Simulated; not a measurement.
AgI:
```cif
data_Ag2I2
_chemical_formula_sum 'Ag2 I2'
_space_group_name_H-M_alt 'P 1'
_space_group_IT_number 1
_cell_length_a 4.65026
_cell_length_b 4.65026
_cell_length_c 7.59545
_cell_angle_alpha 90.000
_cell_angle_beta 90.000
_cell_angle_gamma 120.000
loop_
_space_group_symop_operation_xyz
  'x, y, z'
loop_
_atom_site_label
_atom_site_type_symbol
_atom_site_fract_x
_atom_site_fract_y
_atom_site_fract_z
_atom_site_occupancy
Ag1 Ag 0.33333 0.66667 0.00238 1
Ag2 Ag 0.66667 0.33333 0.50238 1
I1 I 0.33333 0.66667 0.37752 1
I2 I 0.66667 0.33333 0.87752 1
```

Relaxed with r²SCAN. The unnamed program at the r²SCAN level (PAW) gives a gap of 1.86 eV.

Task: What gap does HSE06 give on the same cell (PAW)?

Result: 2.53 eV, 0.67 eV more. The hybrid was solved on a coarser mesh and at special points; its gap is the smallest among all of these.

| k | v1 r²SCAN | c1 r²SCAN | v1 HSE06 | c1 HSE06 |
|---|---|---|---|---|
| Γ | 0.00 | 1.86 | 0.00 | 2.53 |
| A | -0.35 | 3.12 | ___ | ___ |
| K | -1.25 | 4.76 | ___ | ___ |
| H | -1.07 | 4.41 | -1.12 | 5.16 |
| M | -0.68 | 3.79 | ___ | ___ |
| L | -1.17 | 3.71 | ___ | ___ |

Task: Top valence (v1) and lowest conduction level (c1) in eV from each method's valence maximum (which need not be a listed point): supply the withheld HSE06 values.

Result: 
- K, v1 HSE06: -1.34
- K, c1 HSE06: 5.49
- L, v1 HSE06: -1.23
- L, c1 HSE06: 4.43
- M, v1 HSE06: -0.72
- M, c1 HSE06: 4.53
- A, v1 HSE06: -0.36
- A, c1 HSE06: 3.83

Cost on shared cores: the r²SCAN run (SCF on a 7×7×4 mesh, then bands and DOS) around 3 core-minutes (rough), the HSE06 run (SCF on 5×5×3, then a few points) very roughly 7 core-minutes; the tasks are unlike.

Space group P6_3mc (wurtzite). The r²SCAN relaxation kept the symmetry of its start; of distortions, only those at the zone centre were tested. The run is not spin-polarised. Scalar-relativistic: spin–orbit coupling is off unless named, which matters more the heavier the elements.

Potentials: the earlier of the program's two PAW sets.
